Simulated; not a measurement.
ScS, DFT, LDA, all-electron LAPW, scalar-relativistic, run on 1 thread of Arm Neoverse V2 on a shared host.

The cell comes from COD entry 1539525, which wasn't checked; take it as a given geometry. The listed cell was then made from it by scaling, straining or moving an atom.

Command: `dft run input.yaml --threads 1 --pin off --max-ram 3072MiB --backend cpu --events-out ev --progress --plain --runs-dir out`

```yaml
crystal:
  lattice:
    - [0.0, 2.53134, 2.583]
    - [2.53134, 0.0, 2.583]
    - [2.53134, 2.53134, 0.0]
  atoms:
    - { symbol: Sc, position: [0.5, 0.5, 0.5] }
    - { symbol: S, position: [0.0, 0.0, 0.0] }
kpoints:
  mp_grid: { grid: [10, 10, 10] }
  band_path:
    path:
      - [0.0, 0.0, 0.0]
      - [0.0, 0.5, 0.5]
      - [0.25, 0.75, 0.5]
      - [0.0, 0.5, 0.0]
      - [0.0, 0.0, 0.0]
      - [0.5, 0.5, 0.0]
      - [0.37005, 0.62995, 0.0]
      - [-0.37005, 0.37005, 0.0]
      - [0.0, 0.0, 0.0]
    npoints: 5
scf:
  occupations: { method: fermi_dirac, width: 0.02 }
hamiltonian:
  xc: lda
  pseudopotentials: { kind: all_electron, lapw: { basis_error: 0.00025 } }
output:
  forces: true
  stress: true
  eigenvalues: true
```

**Question.** How large is the problem that the program sets up?

**Answer.** 102 irreducible k-points, 331 plane waves at Γ, 20 bands.

**Question.** About how long does it take, and how much memory does it use?

**Answer.** 22 s of wall time for 8 SCF iterations, with a peak of 0.46 GiB. Times on shared machines scatter by tens of per cent.
